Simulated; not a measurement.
SiO$_{2}$:
```xyz
9
Lattice="4.9202 0.0000 0.0000 -2.4601 4.2610 0.0000 0.0000 0.0000 5.4161" Properties=species:S:1:pos:R:3 pbc="T T T"
Si     2.3072     0.0000     4.5134
Si    -1.1536     1.9981     0.9027
Si     1.3065     2.2629     2.7080
O      1.3708     1.1465     3.8750
O      3.2418     0.6138     0.2643
O      2.7676     2.5006     2.0696
O     -1.0893     3.1144     5.1518
O      0.3076     1.7604     1.5411
O      0.7818     3.6471     3.3465
```

Relaxed with r²SCAN.

**Question.** Give charges and volumes of the independent atoms from Bader basins, plane-wave PAW r²SCAN.

**Answer.** 

```
atom  Bader charge (e)  Bader volume (Å³)
----  ----------------  -----------------
Si1              +3.37                2.7
O4               -1.68               17.6
```

Space group P3_121. The r²SCAN relaxation kept the symmetry of its start.

Potentials: the later of the program's two PAW sets.
